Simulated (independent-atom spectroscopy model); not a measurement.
KAsH₂O₄: electron backscattering and penetration

Material: KAsH₂O₄, density 2.68 g/cm³ (from a DFT-relaxed cell). Monte Carlo simulation with 6000 electron tracks, free-atom Dirac elastic cross sections and the Joy-Luo stopping power; no straggling, secondaries or channelling.

Beam tilt 0° from the normal.

```
beam (keV)  backscatter coefficient  mean exit energy / beam energy  depth holding 99 % of tracks (nm)  median deposition depth (nm)  radius holding 90 % of exits (nm)
         7                     0.22                            0.64                                560                           190                                320
        10                     0.20                            0.65                               1000                           350                                580
        25                     0.20                            0.64                               4800                          1700                               2900
```

Run: 1.3 s of CPU time on 1 thread of Intel(R) Xeon(R) Processor @ 2.60GHz (shared host), peak memory 0.87 GiB.
